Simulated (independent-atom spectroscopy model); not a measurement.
Simulated: specular X-ray reflectivity by Parratt recursion with Névot-Croce roughness and Henke factors; no beam divergence or background; θ is the grazing angle of incidence, not 2θ. Photon energy 6930.3 eV (λ = 1.7890 Å).

Task: A film of WS₂ lies on MgO (density 3.58 g/cm³, roughness 0.61 nm). What thickness, density and surface roughness give this curve?

```tsv
θ (°)	log₁₀ R
0.1	-0.02
0.15	-0.03
0.2	-0.04
0.25	-0.06
0.3	-0.08
0.35	-0.18
0.4	-0.33
0.45	-0.60
0.5	-1.04
0.55	-1.66
0.6	-1.99
0.65	-1.86
0.7	-1.82
0.75	-1.92
0.8	-2.15
0.85	-2.49
0.9	-2.87
0.95	-2.96
1	-2.82
1.05	-2.74
1.1	-2.76
1.15	-2.89
1.2	-3.12
1.25	-3.43
1.3	-3.66
1.35	-3.62
1.4	-3.49
1.45	-3.44
1.5	-3.48
1.55	-3.60
1.6	-3.82
1.65	-4.07
1.7	-4.23
1.75	-4.19
1.8	-4.09
1.85	-4.05
1.9	-4.09
1.95	-4.21
2	-4.39
2.05	-4.60
2.1	-4.73
2.15	-4.71
2.2	-4.65
2.25	-4.62
2.3	-4.66
2.35	-4.76
2.4	-4.91
2.45	-5.08
2.5	-5.20
2.55	-5.21
2.6	-5.18
2.65	-5.16
2.7	-5.20
2.75	-5.29
2.8	-5.42
2.85	-5.56
2.9	-5.67
2.95	-5.70
3	-5.70
3.05	-5.70
```

Result: The curve was made with thickness 12.5 nm, density 7.04 g/cm³ and roughness 0.42 nm. In a fit the fringe spacing fixes the thickness, the fringe contrast, and the critical angle where the film's is the higher one, the density, and the decay at high angle the roughness. Three successive clear minima on this grid, from 1.7° to 2.55°, give λ/(2Δsin θ) ≈ 12 nm without a refraction correction.
